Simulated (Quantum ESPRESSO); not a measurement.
Field gradients of ScF₃ from PBE PAW (JTH datasets; density from pw.x of a modified build of Quantum ESPRESSO, gradients reconstructed from it by a script). The input of pw.x:

```
&CONTROL
  calculation = 'scf'
  prefix = 'x'
  pseudo_dir = './pseudo'
  outdir = './out'
  tprnfor = .true.
/
&SYSTEM
  ibrav = 0
  nat = 4
  ntyp = 2
  ecutwfc = 45
  ecutrho = 180
  occupations = 'fixed'
  nbnd = 20
/
&ELECTRONS
  conv_thr = 1e-11
/
ATOMIC_SPECIES
Sc 44.956 Sc.GGA_PBE-JTH.UPF
F 18.998 F.GGA_PBE-JTH.UPF
CELL_PARAMETERS angstrom
    2.872729931491     1.658571399256     2.356117000000
   -2.872729931491     1.658571399256     2.356117000000
    0.000000000000    -3.317142798511     2.356117000000
ATOMIC_POSITIONS crystal
Sc     0.000000000000     0.000000000000     0.000000000000
F      0.500000000000     0.995397019619     0.004602980381
F      0.004602980381     0.500000000000     0.995397019619
F      0.995397019619     0.004602980381     0.500000000000
K_POINTS automatic
6 6 6 0 0 0
```
The cell was made here from a computed Materials Project entry: F2 and its equivalents moved by 0.04 Å along (-0.50, 0.87, 0.00), space group kept. The parent is ScF3 in R32; whether this form has been observed was not checked. Stability against distortions was not tested. The run has no spin polarisation.

Vzz is the sum of three terms, each taken along its main axis: the smooth valence density, the ions (nucleus and frozen core) with the augmentation charges of all other spheres, and the all-electron minus smooth density in the atom's own sphere. The split hangs on the datasets.  Cores are frozen. Against all-electron runs on small test molecules, this scheme's |Vzz| missed by −6 to +4 % (−29 % in KF) on F.

```
site               smooth valence density  ions and other spheres  own sphere  Vzz (a.u.)
-----------------  ----------------------  ----------------------  ----------  ----------
F (atoms 2, 3, 4)                  -0.466                   0.598         ___         ___
```

Problem. Fill in the missing entries.

Solution. 
- F (atoms 2, 3, 4), own sphere: 0.535
- F (atoms 2, 3, 4), Vzz (a.u.): 0.667
